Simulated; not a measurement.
TiSe2 (CdI2 type, P-3m1), DFT-PBE with PAW potentials, all energies at zero smearing, with the estimated change up to a 700 eV cutoff added, with one set of potentials and settings (totals compare only within such a set). Cell of 3 atoms (1 Ti, 2 Se): -13441.224 eV.

```
element              reference phase  E (eV/atom)
-------  ---------------------------  -----------
Ti       P6/mmm, 3 atoms in the cell   -2499.6763
Se       P3_121, 3 atoms in the cell   -5469.0896
```

Formation energy per atom, worked out: (-13441.224 − 1×(-2499.6763) − 2×(-5469.0896))/3 = -1.123 eV/atom (-108 kJ per mol of atoms), at 0 K, without zero-point energy or fitted corrections.

The cell was relaxed with PBE under the symmetry of its start. No spin polarisation was allowed. A crystal of weakly bound layers computed without a dispersion correction: the cell and the soft elastic constants depend strongly on that. The references are the lowest solids computed at this level, not always the standard phases.

Potentials: the earlier of the program's two PAW sets.
